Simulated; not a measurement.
With PBE (plane waves, PAW), NaTaO3 in the cubic perovskite structure (Pm-3m) relaxes to a = 3.977 Å. Na has 12 nearest neighbours from 2.81 Å (cuboctahedral); Ta has 6 nearest neighbours from 1.99 Å (octahedral). Against the elements it lies at -2617 meV/atom, with no fitted shifts.

The Kohn–Sham gap is 2.32 eV (indirect). The valence maximum lies at R and the conduction minimum at Γ.

An equation-of-state fit gives a bulk modulus of 1940 kbar.

The workflow started from a Materials Project entry (that database holds measured and hypothetical structures alike); the Crystallography Open Database files this formula in space group No. 221, but the cells were not matched. Its standing as an ambient phase is unchecked. Symmetry was held in the PBE relaxation; whether a distortion lowers the energy is not shown. The run is not spin-polarised. The references are the lowest solids computed at this level, not always the standard phases (solids in place of the gases). Scalar-relativistic: spin–orbit coupling is off unless named, which matters more the heavier the elements.

Potentials: the later of the program's two PAW sets.
